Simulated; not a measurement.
A plane-wave DFT run (scalar-relativistic PAW potentials unless the input names others): input and command.

```yaml
crystal:
  lattice:
    - [3.083514435, 0.0, 0.0]
    - [-1.5417572175, 2.6704018336, 0.0]
    - [0.0, 0.0, 27.2551021681]
  atoms:
    - { symbol: Ti, position: [0.3333333333, 0.6666666667, 0.3118682127] }
    - { symbol: C, position: [0.0, 0.0, 0.3536544286] }
    - { symbol: Ti, position: [0.6666666667, 0.3333333333, 0.3954406445] }
    - { symbol: Ti, position: [0.0, 0.0, 0.4886755793] }
    - { symbol: C, position: [0.6666666667, 0.3333333333, 0.5301899135] }
    - { symbol: Ti, position: [0.3333333333, 0.6666666667, 0.5717407934] }
    - { symbol: C, position: [0.0, 0.0, 0.6311881949] }
    - { symbol: O, position: [0.0, 0.0, 0.6741369926] }
basis:
  ecutwfc: 420
kpoints:
  mp_grid: { grid: [12, 12, 1] }
hamiltonian:
  xc: pbe
scf:
  occupations: { method: gaussian, width: 0.1 }
  max_iter: 5
output:
  forces: true
  eigenvalues: true
efield:
  axis: 3
  dipole_correction: true
  ramp_width: 0.04
```

```bash
dft run input.yaml --threads 1 --pin off --max-ram 2560MiB --backend cpu --events-out ev --progress --plain --runs-dir out
```

Abridged log:
```
Basis set: ecut = 420 eV, 4339 PW (Γ), exchange–correlation on 48×48×384 points (8 copies of the dense FFT grid, shifted against one another)
Bands: 41, of which v1, the nominal top of the filled ones, is band 33 counted from 1 (32 counted from 0)
Symmetry: 6 space group operations
k-points: 19 of 144 (time reversal used)
SCF iter   1: F=—  HF=-11320.778616 eV  |F-HF|=—  |Δ(HF+E_count)|=         —  Δρ=1.09e-2  dr2=2.20e0  ethr=1.77e-3  p=-0.092 e·Å  D=-7.38e-2 V/Å  ΔV_dip=2.01 eV  dr2_dipole=1.40e-1  V_vac-E_F(+/−)=6.18/4.17 eV  ⟨swp⟩=7.2  Hψ=3584  notcnv=0
efield: sawtooth ramp at fractional position 0.9730 (placed from the atoms, in the widest stretch of the axis that holds none; the zero of the levels goes with the place), width 0.0400; the density the first Hamiltonian is built on has a dipole p = -0.092 e·Å; the dipole correction subtracts the counter field D = -7.38e-2 V/Å, which shifts the + side's vacuum level by +2.01 eV against the − side's; the planar-averaged density in the ramp window peaks in size at 2.3e-5 e/Å³
SCF iter   2: F=—  HF=-11320.731128 eV  |F-HF|=—  |Δ(HF+E_count)|=   4.75e-2  Δρ=4.45e-3  dr2=3.84e-1  ethr=1.77e-3  p=-0.078 e·Å  D=-6.33e-2 V/Å  ΔV_dip=1.72 eV  dr2_dipole=1.62e-1  V_vac-E_F(+/−)=6.12/4.39 eV  ⟨swp⟩=2.0  Hψ=1031  notcnv=0  defer=41
SCF iter   3: F=—  HF=-11320.726612 eV  |F-HF|=—  |Δ(HF+E_count)|=   4.52e-3  Δρ=1.48e-3  dr2=1.52e-2  ethr=5.81e-4  p=-0.079 e·Å  D=-6.40e-2 V/Å  ΔV_dip=1.75 eV  dr2_dipole=2.57e-3  V_vac-E_F(+/−)=6.17/4.43 eV  ⟨swp⟩=8.8  Hψ=5375  notcnv=0
SCF iter   4: F=—  HF=-11320.726760 eV  |F-HF|=—  |Δ(HF+E_count)|=   1.48e-4  Δρ=9.41e-4  dr2=4.84e-3  ethr=2.31e-5  p=-0.079 e·Å  D=-6.33e-2 V/Å  ΔV_dip=1.73 eV  dr2_dipole=1.21e-3  V_vac-E_F(+/−)=6.19/4.47 eV  ⟨swp⟩=6.0  Hψ=4546  notcnv=0
SCF iter   5: F=—  HF=-11320.726341 eV  |F-HF|=—  |Δ(HF+E_count)|=   4.19e-4  Δρ=3.02e-4  dr2=7.58e-4  ethr=7.34e-6  p=-0.079 e·Å  D=-6.33e-2 V/Å  ΔV_dip=1.73 eV  dr2_dipole=2.59e-4  V_vac-E_F(+/−)=6.21/4.48 eV  ⟨swp⟩=4.7  Hψ=3946  notcnv=0
```

What should be changed?

The fault is too few SCF iterations (scf.max_iter: not typed → 5, the first being the value of the sound run). Setting it back cures it. The log, from which this was withheld above, says: «Error: did not converge after 5 iterations: dr2 = 7.58e-4 (threshold 1.00e-7), under the density mixer `msr1`, which `scf.mixing.algorithm: auto` chose by the deck's other keys (type `scf.mixing.algorithm: msr1` to keep it); raise `scf.max_iter`, which need not help a stalled SCF, or adjust the mixing (`scf.mixing`) or, under a smearing, its width (`scf.occupations.width` …» The run stopped without converging. A reference run on usual settings, whose relaxation ended at this geometry, converged, and the end of its own relaxation has largest force 0.454 eV/Å (on an atom or along a direction that it held fixed), no gap on the mesh.

Time: 16 s on 1 thread of Intel(R) Xeon(R) Processor @ 2.70GHz, on a shared host, peak memory 0.46 GiB.